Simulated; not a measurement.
Each is relaxed and computed with an electronic-structure code at the PBE level (PAW). Which is the only one with a gap?
A) SiNi2, Pnma (Si on 4c, Ni on 4c, Ni on 4c)
B) SiSnGeC, R3m (C on 3a, Si on 3a, Ge on 3a, Sn on 3a)
C) SiGe, I-4m2 (Pearson symbol tI20)
D) SnGe, Pmma (Ge on 2e, Sn on 2f)

C, SiGe, I-4m2 (Pearson symbol tI20). SiGe: gap 0.33 eV (direct); SiSnGeC: metal; SiNi2: metal; SnGe: metal. Typed or built starts, not in the databases checked: SiGe, I-4m2 (Pearson symbol tI20); SiSnGeC, R3m (C on 3a, Si on 3a, Ge on 3a, Sn on 3a); SnGe, Pmma (Ge on 2e, Sn on 2f). All cells were relaxed under the symmetry of their starts (and spin orders); stability against distortions was not tested throughout. Rows with no word on spin ran without spin polarisation. Spin–orbit coupling is left out wherever it is not named.

Potentials: the earlier of the program's two PAW sets.
